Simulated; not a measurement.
Consider the following.

ScF$_{3}$:
```cif
data_F3Sc
_chemical_formula_sum 'Sc1 F3'
_space_group_name_H-M_alt 'Pm-3m'
_space_group_IT_number 221
_space_group_name_Hall '-P 4 2 3'
_cell_length_a 4.02136
_cell_length_b 4.02136
_cell_length_c 4.02136
_cell_angle_alpha 90.000
_cell_angle_beta 90.000
_cell_angle_gamma 90.000
loop_
_atom_site_label
_atom_site_type_symbol
_atom_site_symmetry_multiplicity
_atom_site_Wyckoff_symbol
_atom_site_fract_x
_atom_site_fract_y
_atom_site_fract_z
_atom_site_occupancy
Sc1 Sc 1 a 0.00000 0.00000 0.00000 1
F1 F 3 d 0.00000 0.00000 0.50000 1
```

This is the PBEsol-relaxed structure.

Q: All from the unnamed program at the PBEsol level (PAW), unless another level is named. Give the band gap.

A: 6.26 eV (indirect).

Q: What about the electron effective mass, band 3 of 3 at the edge?

A: 1.1 along [100], 1.1 along [110], 1.5 along [111] (mₑ).

Q: Give the smallest direct gap on the standard path.

A: 6.79 eV.

Q: Next, the valence-band maximum?

A: at R.

Q: And the weight of the conduction-edge state by species (Voronoi cells)?

A: Sc 82 %, F 18 %.

Q: Next, the weight of the valence-edge state by species (Voronoi cells)?

A: F 100 %.

The workflow started from a Materials Project entry (that database holds measured and hypothetical structures alike); the Crystallography Open Database files this formula in space group No. 221, but the cells were not matched. Whether it is the stable phase at ambient conditions was not checked. The PBEsol relaxation kept the symmetry of its start; its stability against distortions is not shown here. No spin polarisation was allowed.

Potentials: the earlier of the program's two PAW sets. The files were generated under PBE; for other functionals the program regenerates the frozen cores, and for LDA and PBEsol the local potential too.
